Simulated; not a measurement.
BrSi:
```xyz
4
Lattice="3.9750 0.0000 0.0000 -1.9875 3.4425 0.0000 0.0000 0.0000 37.0000" Properties=species:S:1:pos:R:3 pbc="T T F"
Si     0.0000     2.2950    18.1459
Si     1.9875     1.1475    18.8541
Br     0.0000     2.2950    15.8965
Br     1.9875     1.1475    21.1035
```
Free-standing layer in the xy plane with vacuum along z and no interaction between images.

Relaxed with PBE. Independent particles, no excitons; A = (ω/c) L ε₂ for a thin sheet at normal incidence, 0.1 eV broadening.

### Question
Tabulate the absorbance from PBE (plane waves, PAW).

### Answer


| E (eV) | A xx (%) |
|---|---|
| 0.2 | 0.0 |
| 0.4 | 0.0 |
| 0.6 | 0.0 |
| 0.8 | 0.0 |
| 1.0 | 0.0 |
| 1.2 | 0.6 |
| 1.4 | 0.9 |
| 1.6 | 0.7 |
| 1.8 | 0.5 |
| 2.0 | 0.6 |
| 2.2 | 5.9 |
| 2.4 | 9.3 |
| 2.6 | 5.2 |
| 2.8 | 5.5 |
| 3.0 | 9.7 |
| 3.2 | 6.3 |
| 3.4 | 8.1 |
| 3.6 | 6.3 |
| 3.8 | 5.7 |
| 4.0 | 5.0 |
| 4.2 | 6.1 |
| 4.4 | 24.2 |
| 4.6 | 13.5 |
| 4.8 | 9.8 |
| 5.0 | 10.0 |
| 5.2 | 7.2 |
| 5.4 | 7.9 |
| 5.6 | 6.4 |
| 5.8 | 5.5 |
| 6.0 | 5.9 |
| 6.2 | 5.2 |
| 6.4 | 4.9 |
| 6.6 | 4.1 |
| 6.8 | 4.9 |
| 7.0 | 5.9 |
| 7.2 | 7.0 |
| 7.4 | 9.7 |
| 7.6 | 10.3 |
| 7.8 | 10.6 |
| 8.0 | 11.4 |

Space group P-3m1 (capped honeycomb (chair)-type). The layer was typed in or built on a layer type; whether it exists free-standing was not checked. Symmetry was held in the PBE relaxation; its stability against distortions is not shown here.

Potentials: the later of the program's two PAW sets.
